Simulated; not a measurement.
## LiGaMo₂O₈: Coordination and ⁹⁷Mo quadrupole coupling

Cell: a refined structure from the COD whose atoms were relaxed with PBE, the cell held.

```
Li Ga Mo O
1.0
     6.72320    0.00000    0.00000
    -1.86741    6.84816    0.00000
    -2.55936   -0.81804    6.74233
Li Ga Mo O
2 2 4 16
Cartesian
  3.6951 2.8578 1.7082
  -1.3987 3.1723 5.0342
  1.6967 0.4226 2.1483
  0.5997 5.6075 4.5941
  0.4021 3.6951 1.9279
  1.8943 2.3350 4.8145
  3.1663 6.4312 1.4809
  -0.8699 -0.4010 5.2614
  0.2503 5.4368 2.6042
  2.0461 0.5933 4.1382
  0.4961 3.8869 0.2258
  1.8004 2.1432 6.5166
  -1.1454 3.0043 2.2460
  3.4419 3.0258 4.4964
  1.6391 2.3493 2.3261
  0.6574 3.6808 4.4162
  3.6642 0.6872 1.8231
  -1.3678 5.3430 4.9192
  0.9104 5.7988 6.4911
  1.3860 0.2313 0.2512
  2.8001 4.7418 1.7286
  -0.5037 1.2883 5.0137
  -0.2316 0.0582 2.4057
  2.5281 5.9719 4.3366
```

Atoms are numbered from 1 in the order listed; like atoms form one site, named after its first atom.

Level of theory: DFT, PBE, plane waves and PAW, scalar-relativistic, 420 eV cutoff, Γ-centred 3×3×3 k-points, Fermi–Dirac smearing 0.02 eV.

Q(⁹⁷Mo) = 255.0 mb.

Q: Order the Mo environments from the weakest to the strongest quadrupole coupling.
A. Mo7: 4 O at 1.75–1.79 Å
B. Mo5: 4 O at 1.72–1.87 Å; also 2 O at 2.50–2.62 Å

A: A (43.0 MHz, η = 0.27), B (69.8 MHz, η = 0.93).

Like point charges on the first shell alone (each adding as 1/d³) would give the same order.

Without spin–orbit coupling (the program notes it for Mo) the gradients can shift by some per cent, and by up to a factor of two, as the program warns.

Cost: the run behind this (24 atoms in its input) needed 3.1 min of wall time on one thread of Arm Neoverse V2. Command: `dft run input.yaml --threads 1 --pin off --max-ram 3072MiB --backend cpu --events-out ev --progress --plain --runs-dir out`. The host was shared with other jobs. The program was a development build.
